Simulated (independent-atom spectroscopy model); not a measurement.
Calculated thin-foil intensities (RBEB ionisation, xraylib yields and rates) for an ideal detector. Only a fixed set of main lines is modelled (Kα, Kβ; from Sc Lℓ, Lη, Lα, Lβ1-4,6,15, Lγ1-3; from Gd Mα and Mβ, which are rough), and Siegbahn partners within 80 eV are merged at their weighted mean. Lines under 0.5 % are left out. Conditions: 200 keV beam, spectrum up to 40 keV.

Problem. Which composition gives this spectrum?

```
energy (keV)  relative intensity
       2.016                 3.3
       2.120                 1.0
       2.293                88.0
       2.307               100.0
       2.395                31.6
       2.458                0.57
       2.464                 6.2
       2.467                 7.0
       2.518                 3.0
       2.623                 1.1
       2.831                 1.1
      17.374                13.3
      17.479                25.4
      19.601                 6.5
      19.965                0.98
```

In this model the signal per atom, relative to the largest, is 1.00 for the peak at 2.293, 0.853 for the peak at 2.307.

A. Mo₂S₅
B. Mo₃S₄
C. Mo₂S
D. MoS₂

Solution. B. Assignments: 2.016 Mo Lℓ, 2.120 Mo Lη, 2.293 Mo Lα1,2, 2.307 S Kα1,2, 2.395 Mo Lβ1, 2.458 Mo Lβ6, 2.464 S Kβ1,3, 2.467 Mo Lβ3,4, 2.518 Mo Lβ2,15, 2.623 Mo Lγ1, 2.831 Mo Lγ2,3, 17.374 Mo Kα2, 17.479 Mo Kα1, 19.601 Mo Kβ1,3, 19.965 Mo Kβ2. Intensity over signal per atom gives Mo 88.0/1.00 ≈ 88, S 100.0/0.853 ≈ 120, in the ratio 3 : 4.
